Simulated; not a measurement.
**From formation energies to a reaction energy: As4S**

These are results of DFT PBE, scalar-relativistic, plane waves, PAW, not measurements. Settings: cutoff 420 eV, Γ-centred meshes spaced at most about 0.3 Å⁻¹, and about 0.25 Å⁻¹ or finer for metals (2π included), Gaussian smearing. No spin polarisation.

The zero of energy is the elements' standard structures at the same level; no fitted shifts are applied.

Temperature and zero-point effects are left out. No dispersion correction is applied, so the spacing and binding between layers, chains or molecules are poorly described (AsS P2_1/c). The reference forms of As and S are held partly by dispersion forces, which this level lacks.

A trial structure of As4S (reached from: YbGa4 type (I4/mmm); relaxed: space group I4/mmm (No. 139), a = 4.347 Å, c = 11.611 Å) has a formation energy of 0.458 eV/atom. At its composition the lowest mixture among the elements and 5 reference phases computed alike (others may be missing) consists of these:

```csv
phase,source,ΔE_f (eV/atom)
As (solid),element,-0.001
AsS (P2_1/c),Materials Project,-0.147
```

The lowest database cell of As (-0.001) lies slightly below the reference, hence the non-zero entry.

Question: Write the balanced decomposition and find its energy per atom, per formula unit and per mole of formula units.

Answer: Balancing As and S gives As4S → 3 As + AsS. The left side holds 5 atoms, and the products take 3/5 (As) and 2/5 (AsS) of them. The mixture therefore lies at 3/5 × (-0.001) + 2/5 × (-0.147) = -0.059 eV/atom. The reaction energy is -0.059 − (0.458) = -0.517 eV/atom. Times 5 atoms that is -2.585 eV per As4S, and times 96.485 it is -249 kJ per mole of As4S. Decomposition is downhill, so the trial structure is unstable against this mixture.
